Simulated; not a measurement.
**Na2B5: balancing the decomposition**

Computed with DFT PBE, scalar-relativistic, plane waves, PAW. Settings: cutoff 420 eV, Γ-centred meshes spaced at most about 0.3 Å⁻¹, and about 0.25 Å⁻¹ or finer for metals (2π included), Gaussian smearing. No spin polarisation.

The zero of energy is the elements' standard structures at the same level; no fitted shifts are applied.

All energies are static (0 K, no zero-point motion). Weakly bound directions are ill-defined at this level, which has no dispersion term (Na2B5 P4/mmm).

A trial structure of Na2B5 (reached from: random cell; relaxed: space group P4/mmm (No. 123), a = 4.635 Å, c = 7.608 Å) has a formation energy of 0.502 eV/atom. It holds B–B nets (shortest 1.54 Å). At its composition the lowest mixture among the elements and 3 reference phases computed alike (others may be missing) consists of these:

```csv
phase,source,ΔE_f (eV/atom)
Na (solid),element,-0.001
Na3B20 (Cmmm),Materials Project,-0.060
```

The lowest database cell of Na (-0.001) lies slightly below the reference, hence the non-zero entry.

Question: Write the balanced decomposition and find its energy per atom, per formula unit and per mole of formula units.

Answer: Balancing Na and B gives 4 Na2B5 → 5 Na + Na3B20. The left side holds 28 atoms, and the products take 5/28 (Na) and 23/28 (Na3B20) of them. The mixture therefore lies at 5/28 × (-0.001) + 23/28 × (-0.060) = -0.049 eV/atom. The reaction energy is -0.049 − (0.502) = -0.551 eV/atom. Times 7 atoms that is -3.857 eV per Na2B5, and times 96.485 it is -372 kJ per mole of Na2B5. Decomposition is downhill, so the trial structure is unstable against this mixture.
